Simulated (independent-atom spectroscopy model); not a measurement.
Calculated: angle-resolved photoelectron peak ratio of a uniform film on a substrate, with effective attenuation lengths from TPP-2M inelastic mean free paths (nominal band gaps) corrected for elastic scattering by the single-scattering albedo, Dirac-Hartree-Slater cross sections, magic-angle geometry in the dipole approximation. Angles are from the surface normal. Film MoS₂ (4.62 g/cm³) on SiO₂ (2.2 g/cm³), photon energy 9251.7 eV, peaks S 1s (film) and Si 1s (substrate).

Attenuation lengths: 9.00 nm for the film peak in the film, 9.74 nm for the substrate peak in the film and 15.2 nm in the substrate.

Question: The model is R = R∞·[1 − exp(−d/(L_f cos θ))]/exp(−d/(L_s cos θ)), with L_f and L_s the lengths of the film and substrate peaks in the film, and R∞ = 1.567 the ratio of the two bulk signals. How thick is the film?

```
emission angle (°)  film/substrate ratio
                 0                  1.44
                10                  1.47
                20                  1.57
                30                  1.75
                40                  2.08
                45                  2.34
                50                  2.70
                55                  3.24
```

Answer: d = 6.1 nm. At normal emission 1 − exp(−d/L_f) = 0.492 and exp(−d/L_s) = 0.535, which gives R ≈ 1.44.
